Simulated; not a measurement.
A starting guess for Lu:

```yaml
crystal:
  lattice:
    - [3.51000, 0.00000, 0.00000]
    - [-1.75500, 3.03975, 0.00000]
    - [0.00000, 0.00000, 5.56335]
  atoms:
    - { symbol: Lu, position: [0.33333, 0.66667, 0.75000] }
    - { symbol: Lu, position: [0.66667, 0.33333, 0.25000] }
```

Problem. What pressure does r²SCAN in a plane-wave PAW code find here?

Solution. -1.0 GPa.

Problem. Cell and atoms are relaxed under the start's symmetry. What changes?

Solution. The volume shrinks by 2.4 % and the energy changes by -4 meV/atom; space group P6_3/mmc. Structure at the end of this first relaxation, on a coarse k-mesh:
```yaml
crystal:
  lattice:
    - [3.50128, 0.00000, 0.00000]
    - [-1.75064, 3.03219, 0.00000]
    - [0.00000, 0.00000, 5.45653]
  atoms:
    - { symbol: Lu, position: [0.33333, 0.66667, 0.75000] }
    - { symbol: Lu, position: [0.66667, 0.33333, 0.25000] }
```

The r²SCAN relaxation kept the symmetry of its start. Spin–orbit coupling is left out wherever it is not named.

Potentials: the earlier of the program's two PAW sets. The files were generated under PBE; for other functionals the program regenerates the frozen cores, and for LDA and PBEsol the local potential too.
